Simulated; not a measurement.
Theory: DFT PBE, scalar-relativistic, plane waves, PAW. All cells share a 420 eV cutoff and Γ-centred k meshes spaced at most about 0.3 Å⁻¹ (about 0.25 or finer for metals, 2π included). No spin polarisation.

Temperature and zero-point effects are left out.

Compare these two cells of TlAgS₂, each relaxed at this level.

A.

```cif
data_structure
_symmetry_space_group_name_H-M 'P-4m2'
_symmetry_Int_Tables_number 115
_cell_length_a 4.2027
_cell_length_b 4.2027
_cell_length_c 5.9928
_cell_angle_alpha 90.000
_cell_angle_beta 90.000
_cell_angle_gamma 90.000
_cell_volume 105.85
loop_
_atom_site_label
_atom_site_type_symbol
_atom_site_symmetry_multiplicity
_atom_site_Wyckoff_symbol
_atom_site_fract_x
_atom_site_fract_y
_atom_site_fract_z
_atom_site_occupancy
Tl1 Tl 1 c 0.50000 0.50000 0.50000 1
Ag1 Ag 1 a 0.00000 0.00000 0.00000 1
S1 S 2 g 0.50000 0.00000 0.24092 1
```

B.

```cif
data_structure
_symmetry_space_group_name_H-M 'P4/mmm'
_symmetry_Int_Tables_number 123
_cell_length_a 4.9309
_cell_length_b 4.9309
_cell_length_c 3.7934
_cell_angle_alpha 90.000
_cell_angle_beta 90.000
_cell_angle_gamma 90.000
_cell_volume 92.23
loop_
_atom_site_label
_atom_site_type_symbol
_atom_site_symmetry_multiplicity
_atom_site_Wyckoff_symbol
_atom_site_fract_x
_atom_site_fract_y
_atom_site_fract_z
_atom_site_occupancy
Tl1 Tl 1 d 0.50000 0.50000 0.50000 1
Ag1 Ag 1 a 0.00000 0.00000 0.00000 1
S1 S 2 f 0.50000 0.00000 0.00000 1
```

**Question.** Which form is favoured at zero pressure, and by what margin per atom?

**Answer.** A is lower, by 223 meV/atom. A has Tl and Ag ordered on zinc blende sites, space group P-4m2 (No. 115), 26.5 Å³/atom and no gap on its mesh; B has space group P4/mmm (No. 123), 23.1 Å³/atom and no gap. Counting S atoms around Ag and Tl (those within 1.25 times the shortest such distance or 1.15 times the sum of covalent radii; the shortest distance is added where it is long for a bond), A has Tl 4, Ag 4 and B has Tl 8 from 3.1 Å, Ag 4. The lower one is the more open, so pressure narrows the difference. In A, Tl is surrounded by 4 S at 2.61 Å; Ag has 4 S at 2.55 Å; S has 2 Ag at 2.55 Å and 2 Tl at 2.61 Å. In B, Tl is surrounded by 8 S at 3.11 Å; Ag has 4 S at 2.47 Å; S has 2 Ag at 2.47 Å and 4 Tl at 3.11 Å. Both come from invented guesses.

These runs have no spin–orbit coupling, which can matter for Tl. The zero gap of P-4m2, P4/mmm may come from the functional, which often closes small gaps. Cells relaxed within their symmetry can be saddle points.
